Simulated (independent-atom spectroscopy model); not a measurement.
Simulated ion backscattering from a thin film (Rutherford cross sections with L'Ecuyer screening, mean atomic weights, no energy loss or resonances); ideal resolution, and atoms about as light as the ion give no peak. Conditions: 2 MeV ⁴He ions, scattering angle 170°.

Question: Every element of the compound shows at least one peak. Which elements are present, and in what ratio?

| energy (keV) | relative intensity |
| --- | --- |
| 1105 | 3.5 |
| 1525 | 100.0 |
| 1592 | 20.5 |

In this model the signal per atom, relative to the largest, is 0.170 for the peak at 1105, 0.814 for the peak at 1525, 1.00 for the peak at 1592.

Answer: AlGaNi₆. Assignments: 1105 Al, 1525 Ni, 1592 Ga. Intensity over signal per atom gives Al 3.5/0.170 ≈ 20, Ni 100.0/0.814 ≈ 120, Ga 20.5/1.00 ≈ 20, in the ratio 1 : 6 : 1.
